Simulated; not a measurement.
K:
```yaml
crystal:
  lattice:
    - [2.24273, 1.29484, 11.07999]
    - [-2.24273, 1.29484, 11.07999]
    - [0.00000, -2.58968, 11.07999]
  atoms:
    - { symbol: K, position: [0.00000, 0.00000, 0.00000] }
    - { symbol: K, position: [0.77778, 0.77778, 0.77778] }
    - { symbol: K, position: [0.22222, 0.22222, 0.22222] }
```

Relaxed with LDA. Special points in fractions of this cell's reciprocal vectors: Γ (0.000, 0.000, 0.000); T (0.500, 0.500, 0.500); H2 (0.824, 0.176, 0.500); H0 (0.500, -0.176, 0.176); L (0.500, 0.000, 0.000); S0 (0.338, -0.338, 0.000); S2 (0.662, 0.000, 0.338); F (0.500, 0.000, 0.500).

Problem. List the band energies nearest the Fermi level at these points for DFT-LDA with PAW potentials.

Solution. In eV from the Fermi level; about four levels below and three above (degenerate sets whole), none deeper than 8.9 eV; points with the same levels are listed once.

```json
[
 {"k": "Γ", "below": "-2.38 -1.03 -1.03", "above": "1.99 2.00 4.06 4.06"},
 {"k": "T", "below": "-2.02 -2.02", "above": "0.22 0.61 3.40"},
 {"k": "H2", "below": "–", "above": "0.91 0.96 1.01"},
 {"k": "L", "below": "–", "above": "0.13 0.30 0.66"},
 {"k": "S0", "below": "–", "above": "0.89 0.95 0.98"},
 {"k": "F", "below": "–", "above": "0.25 0.34 0.48"}
]
```

Space group R-3m (9R (Sm type)). The first step of the workflow began from a Materials Project structure, measured or hypothetical; the Crystallography Open Database copy checked does not list it. It is not the phase usual at ambient conditions (space group No. 229). The LDA relaxation kept the symmetry of its start; whether a distortion lowers the energy is not shown.

Potentials: the earlier of the program's two PAW sets. The files were generated under PBE; for other functionals the program regenerates the frozen cores, and for LDA and PBEsol the local potential too.
